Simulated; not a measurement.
Gd₂CCl₂ in space group P-3m1 (No. 164; Cl on 2d, Gd on 2d, C on 1b), r²SCAN+D4 (plane waves, PAW). The conduction-band minimum lies at M, with 3 equivalent valleys. Second derivatives d²E/dk² of the lowest band at one valley (eV·Å²), along Cartesian directions:

```tsv
direction	d²E/dk²
[100]	51.47
[010]	10.21
[001]	4.912
[110]	30.87
[101]	28.23
[011]	10.54
```

**Question.** Find the principal effective masses, the density-of-states mass and the conductivity mass.

**Answer.** Off-diagonal terms follow from H_xy = H[110] − (H_xx + H_yy)/2, and m*/mₑ = 7.620 eV·Å² over each eigenvalue: 0.15, 0.66, 2.1. One valley's DOS mass (m₁m₂m₃)^(1/3) = 0.59, conductivity mass 3/(Σ 1/mᵢ) = 0.34 mₑ.

**Question.** What effective density of states Nc follows at 300 K for parabolic valleys?

**Answer.** Nc = 2.509e19 × 3 × (0.59)^(3/2) / 2 (one spin channel) ≈ 1.7e19 cm⁻³.

The workflow started from an entry of the Crystallography Open Database (COD). Whether it is the stable phase at ambient conditions was not checked. Symmetry was held in the r²SCAN+D4 relaxation; whether a distortion lowers the energy is not shown. Spin order of the final state: ferromagnetic, chosen from 2 collinear starts compared on coarse meshes (ties went to the first, and starts can fall back to one state), not a proven ground state. Caveat: open 4f shells can settle in a state that is not the lowest. Other orbital occupations within this spin state were not tried. No Hubbard U is applied. Scalar-relativistic: spin–orbit coupling is off unless named, which matters more the heavier the elements.

Potentials: the later of the program's two PAW sets.

Edges and masses are those of Kohn–Sham bands, whose gap is no quasiparticle gap.
